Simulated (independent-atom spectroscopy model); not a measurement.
Model calculation of the angle-resolved photoelectron peak ratio of a uniform film on a substrate, with effective attenuation lengths from TPP-2M inelastic mean free paths (nominal band gaps) corrected for elastic scattering by the single-scattering albedo, Dirac-Hartree-Slater cross sections, magic-angle geometry in the dipole approximation. Angles are from the surface normal. Film SnO₂ (6.91 g/cm³) on SiC (3.21 g/cm³), photon energy 1486.7 eV, peaks Sn 3d5/2 (film) and C 1s (substrate).

Attenuation lengths: 1.47 nm for the film peak in the film, 1.71 nm for the substrate peak in the film and 2.32 nm in the substrate.

Task: The model is R = R∞·[1 − exp(−d/(L_f cos θ))]/exp(−d/(L_s cos θ)), with L_f and L_s the lengths of the film and substrate peaks in the film, and R∞ = 5.308 the ratio of the two bulk signals. How thick is the film?

| emission angle (°) | film/substrate ratio |
| --- | --- |
| 0 | 11.7 |
| 10 | 12.0 |
| 20 | 13.0 |
| 30 | 14.9 |
| 40 | 18.5 |
| 45 | 21.5 |
| 50 | 25.9 |
| 55 | 33.0 |

Result: d = 1.9 nm. At normal emission 1 − exp(−d/L_f) = 0.726 and exp(−d/L_s) = 0.329, which gives R ≈ 11.7.
